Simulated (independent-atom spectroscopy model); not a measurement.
# X-ray reflectivity of SnO₂ / MgO

Simulated: specular X-ray reflectivity by Parratt recursion with Névot-Croce roughness and Henke factors; no beam divergence or background; θ is the grazing angle of incidence, not 2θ. Photon energy 8047.8 eV; layers from the top.

| layer | density (g/cm³) | thickness (nm) | roughness of its top (nm) |
| --- | --- | --- | --- |
| SnO₂ | 6.54 | 6.87 | 0.26 |
| MgO | 3.58 | substrate | 0.42 |

(θ (°), log₁₀ R): (0.100, -0.02), (0.150, -0.04), (0.200, -0.05), (0.250, -0.08), (0.300, -0.35), (0.350, -0.58), (0.400, -0.80), (0.450, -1.04), (0.500, -1.30), (0.550, -1.60), (0.600, -1.92), (0.650, -2.29), (0.700, -2.64), (0.750, -2.85), (0.800, -2.85), (0.850, -2.78), (0.900, -2.74), (0.950, -2.75), (1.000, -2.79), (1.050, -2.88), (1.100, -3.01), (1.150, -3.18), (1.200, -3.38), (1.250, -3.62), (1.300, -3.83), (1.350, -3.95), (1.400, -3.94), (1.450, -3.87), (1.500, -3.81), (1.550, -3.78), (1.600, -3.78), (1.650, -3.83), (1.700, -3.91), (1.750, -4.03), (1.800, -4.17), (1.850, -4.34), (1.900, -4.52), (1.950, -4.65), (2.000, -4.69), (2.050, -4.66), (2.100, -4.61), (2.150, -4.57), (2.200, -4.55), (2.250, -4.57), (2.300, -4.62), (2.350, -4.69), (2.400, -4.80), (2.450, -4.93), (2.500, -5.06), (2.550, -5.18)

The reflectivity stays below one half from 0.3° on. Away from its ends the grid shows 3 minima deeper than 0.02 in log₁₀ R, and log₁₀ R is -5.2 at 2.55°.
